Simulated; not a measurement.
ZnF₂, in the lowest among the structures calculated here: P4₂/mnm (No. 136), tP6, rutile type; a = b = 4.717 Å, c = 3.129 Å, α = β = γ = 90.00°; Zn 2a (0.000, 0.000, 0.000); F 4f (0.304, 0.304, 0.000). These are PBEsol (plane waves to 420 eV, PAW, scalar-relativistic) values and carry that method's errors. Element references, the lowest calculated here: Zn (P6₃/mmc), F (R-3m, a generated molecular cell); gases are represented by their molecular solids.

Task: What is the computed formation energy of this P4₂/mnm form of ZnF2 from the elements (PBEsol)?

Result: -2.29 eV/atom.

Static energies, no anion corrections, no zero-point energy. Values are rounded to 0.01 eV/atom. The compounds carry no spin polarisation.
